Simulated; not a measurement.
## Energy landscape near a BaSr structure

All numbers below come from DFT PBEsol, scalar-relativistic, plane waves, PAW.

Plane waves to 420 eV, a k mesh through Γ of 10×10×6 on the computed 2-atom cell and Gaussian smearing (0.10 eV); no spin polarisation.

Reference cell:

```yaml
crystal:
  lattice:
    - [2.50860, -3.46572, 0.00000]
    - [2.50860, 3.46572, 0.00000]
    - [0.00000, 0.00000, 6.92083]
  atoms:
    - { symbol: Ba, position: [0.00000, 0.00000, 0.00000] }
    - { symbol: Sr, position: [0.50000, 0.50000, 0.50000] }
```

Each variant moves atoms of this cell by the vectors given, if any (Å), and then applies a symmetric strain (tensor components, Cartesian axes). The reference cell isn't relaxed at this level. Energies are per atom at zero smearing, counted from the lowest variant. Pressure is positive in compression.

1. strain (xx yy zz yz xz xy, %) 2.13 -2.20 8.97 0.00 0.00 0.00
2. strain (xx yy zz yz xz xy, %) 2.34 -1.36 0.94 0.00 0.00 0.00
3. no strain; moves: Sr2 (-0.075, -0.049, -0.007)
4. strain (xx yy zz yz xz xy, %) 5.70 4.57 3.82 0.00 0.00 0.00; moves: Ba1 (0.100, 0.000, 0.000); Sr2 (-0.100, 0.000, 0.000)

| variant | ΔE (meV/atom) | P (GPa) | largest force (eV/Å) | space group |
| --- | --- | --- | --- | --- |
| 1 | 64.8 | -1.46 | 0.00 | Cmmm |
| 2 | 7.8 | -1.05 | 0.00 | Cmmm |
| 3 | 0.0 | -0.92 | 0.06 | P1 |
| 4 | 83.9 | -1.74 | 0.14 | Amm2 |

Time and hardware: 4 timed runs behind this (PBEsol single point; inputs of 2 atoms) took 27 s to 1.7 min of wall time each, on one thread (processor not recorded). Launch command: `dft run input.yaml --threads 1 --pin off --max-ram 1331MiB --backend cpu --events-out ev --progress --plain --runs-dir out`. The program was a development build.
